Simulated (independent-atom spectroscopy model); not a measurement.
**DyCo₂Si₂: ion backscattering**

Material: DyCo₂Si₂, density 7.4 g/cm³ (from a cell in the Crystallography Open Database). Calculated for a thin film: kinematic factor at the mean atomic weight, Rutherford cross section in the laboratory frame with L'Ecuyer screening, area = atoms × cross section. Energy loss, isotope splitting and nuclear resonances are left out, resolution is ideal, and atoms about as light as the ion give no peak.

Conditions: 2 MeV ⁴He ions, scattering angle 170°.

| energy (keV) | assignment | relative intensity | kinematic factor | cross section (b/sr) |
| --- | --- | --- | --- | --- |
| 1131 | Si | 8.8 | 0.5657 | 0.247 |
| 1527 | Co | 33.5 | 0.7634 | 0.947 |
| 1814 | Dy | 100.0 | 0.9068 | 5.65 |
